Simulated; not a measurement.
In r²SCAN in a plane-wave PAW code, TiGeO in the tetragonal phase (P4/nmm; Ti on 2c, Ge on 2a, O on 2c) relaxes to a = 3.333 Å, c = 6.824 Å. Its formation energy from the elements is -1.38 eV/atom, with no fitted shifts.

Electronic character: metallic (no gap). The magnetic state found is non-magnetic (starting moments vanished).

An equation-of-state fit gives a bulk modulus of 140 GPa. Bader charges are Ti +1.79, Ge -0.47, O -1.32 e.

The start of the workflow was typed in or built on a structure type; neither database checked (COD, Materials Project) lists it. Its standing as an ambient phase is unchecked. The cell was relaxed with r²SCAN under the symmetry of its start; whether a distortion lowers the energy is not shown. The workflow began spin-polarised and lost its moments. The volume moved by -18 % from the start of the relaxation. The compound may be a true metal, but semilocal functionals without U, or a wrong spin order, can also close a gap. The references are the lowest solids computed at this level, not always the standard phases (solids in place of the gases). Scalar-relativistic: spin–orbit coupling is off unless named, which matters more the heavier the elements.

Potentials: the earlier of the program's two PAW sets. The files were generated under PBE; for other functionals the program regenerates the frozen cores, and for LDA and PBEsol the local potential too.
